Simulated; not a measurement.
A relaxation computed with an electronic-structure code, from input to last step.

```yaml
crystal:
  lattice:
    - [5.8072091219, 0.0, 0.0]
    - [-2.9036045609, 5.0291906246, 0.0]
    - [0.0, 0.0, 4.6640577199]
  atoms:
    - { symbol: Li, position: [0.0, 0.0, 0.0] }
    - { symbol: Mg, position: [0.3333333333, 0.6666666667, 0.0] }
    - { symbol: Mg, position: [0.6666666667, 0.3333333333, 0.0] }
    - { symbol: Mg, position: [0.5, 0.0, 0.5] }
    - { symbol: Mg, position: [0.5, 0.5, 0.5] }
    - { symbol: Mg, position: [0.0, 0.5, 0.5] }
basis:
  ecutwfc: 420
kpoints:
  mp_grid: { grid: [3, 3, 4] }
hamiltonian:
  xc: pbe
scf:
  occupations: { method: gaussian, width: 0.1 }
  lower_state_search: "off"
output:
  forces: true
  stress: true
  eigenvalues: true
relax:
  adjacent_minimum: "off"
  f_tol: 0.04
  max_steps: 70
  cell: { stress_tol: 0.4 }
```

```bash
dft run input.yaml --threads 1 --pin off --max-ram 2560MiB --backend cpu --events-out ev --progress --plain --runs-dir out
```

The calculation used DFT PBE, scalar-relativistic, plane waves, PAW.

Of 5 frames 5 are shown, positions in Å and forces in eV/Å; the SCF threshold varies from step to step. The basis is chosen afresh for the last frame, the zero of the energies, and at times for earlier ones too; energy and pressure step there, also at an unchanged geometry.

```xyz
6
Lattice="5.8072 0.0000 0.0000 -2.9036 5.0292 0.0000 0.0000 0.0000 4.6641" Properties=species:S:1:pos:R:3:forces:R:3 pbc="T T T" step=1 free_energy_over_end_meV_per_atom=56.73 pressure_GPa=5.14
Li    0.0000    0.0000    0.0000    0.0000    0.0000    0.0000
Mg    0.0000    3.3528    0.0000    0.0000    0.0000    0.0000
Mg    2.9036    1.6764    0.0000    0.0000    0.0000    0.0000
Mg    2.9036    0.0000    2.3320    0.0000    0.0000    0.0000
Mg    1.4518    2.5146    2.3320    0.0000    0.0000    0.0000
Mg   -1.4518    2.5146    2.3320    0.0000    0.0000    0.0000
6
Lattice="5.9304 0.0000 0.0000 -2.9652 5.1359 0.0000 0.0000 0.0000 4.8919" Properties=species:S:1:pos:R:3:forces:R:3 pbc="T T T" step=2 free_energy_over_end_meV_per_atom=6.92 pressure_GPa=1.43
Li    0.0000    0.0000    0.0000    0.0000    0.0000    0.0000
Mg    0.0000    3.4239    0.0000    0.0000    0.0000    0.0000
Mg    2.9652    1.7120    0.0000    0.0000    0.0000    0.0000
Mg    2.9652    0.0000    2.4459    0.0000    0.0000    0.0000
Mg    1.4826    2.5679    2.4459    0.0000    0.0000    0.0000
Mg   -1.4826    2.5679    2.4459    0.0000    0.0000    0.0000
6
Lattice="5.9647 0.0000 0.0000 -2.9823 5.1655 0.0000 0.0000 0.0000 5.0097" Properties=species:S:1:pos:R:3:forces:R:3 pbc="T T T" step=3 free_energy_over_end_meV_per_atom=0.36 pressure_GPa=0.25
Li    0.0000    0.0000    0.0000    0.0000    0.0000    0.0000
Mg    0.0000    3.4437    0.0000    0.0000    0.0000    0.0000
Mg    2.9823    1.7218    0.0000    0.0000    0.0000    0.0000
Mg    2.9823    0.0000    2.5048    0.0000    0.0000    0.0000
Mg    1.4912    2.5828    2.5048    0.0000    0.0000    0.0000
Mg   -1.4912    2.5828    2.5048    0.0000    0.0000    0.0000
6
Lattice="5.9686 0.0000 0.0000 -2.9843 5.1690 0.0000 0.0000 0.0000 5.0410" Properties=species:S:1:pos:R:3:forces:R:3 pbc="T T T" step=4 free_energy_over_end_meV_per_atom=0.11 pressure_GPa=0.01
Li    0.0000    0.0000    0.0000    0.0000    0.0000    0.0000
Mg    0.0000    3.4460    0.0000    0.0000    0.0000    0.0000
Mg    2.9843    1.7230    0.0000    0.0000    0.0000    0.0000
Mg    2.9843    0.0000    2.5205    0.0000    0.0000    0.0000
Mg    1.4922    2.5845    2.5205    0.0000    0.0000    0.0000
Mg   -1.4922    2.5845    2.5205    0.0000    0.0000    0.0000
6
Lattice="5.9686 0.0000 0.0000 -2.9843 5.1690 0.0000 0.0000 0.0000 5.0410" Properties=species:S:1:pos:R:3:forces:R:3 pbc="T T T" step=5 free_energy_over_end_meV_per_atom=0.00 pressure_GPa=0.02
Li    0.0000    0.0000    0.0000    0.0000    0.0000    0.0000
Mg    0.0000    3.4460    0.0000    0.0000    0.0000    0.0000
Mg    2.9843    1.7230    0.0000    0.0000    0.0000    0.0000
Mg    2.9843    0.0000    2.5205    0.0000    0.0000    0.0000
Mg    1.4922    2.5845    2.5205    0.0000    0.0000    0.0000
Mg   -1.4922    2.5845    2.5205    0.0000    0.0000    0.0000
```

The start puts this composition into another compound's structure type, which needn't suit it. At the end the space group is P6/mmm (tolerance 0.05 Å).

It took 11 s on 1 thread of Arm Neoverse V2, on a shared host, peak memory 0.36 GiB.

The k mesh is coarse.